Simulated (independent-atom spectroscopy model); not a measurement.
**Microprobe k-ratios of BaBrCl**

Material: BaBrCl, density 3.956 g/cm³ (from a DFT-relaxed cell). k-ratios are calculated against notional pure-element standards by Monte Carlo with 8000 tracks; absorption is included, secondary fluorescence is not, and H to Be give no line.

Beam 20 keV at normal incidence, take-off angle 40°.

```tsv
line	mass share (%)	k-ratio	k / mass fraction	escaping fraction	mean depth (nm)
Ba Lα	54.3	0.493	0.91	0.86	640
Br Lα	31.6	0.176	0.56	0.36	740
Cl Kα	14.0	0.111	0.79	0.62	700
```

Run: 1.1 s of CPU time on 1 thread of Intel(R) Xeon(R) Processor @ 2.60GHz (shared host), peak memory 0.87 GiB. The time includes the standards where they had not yet been cached.
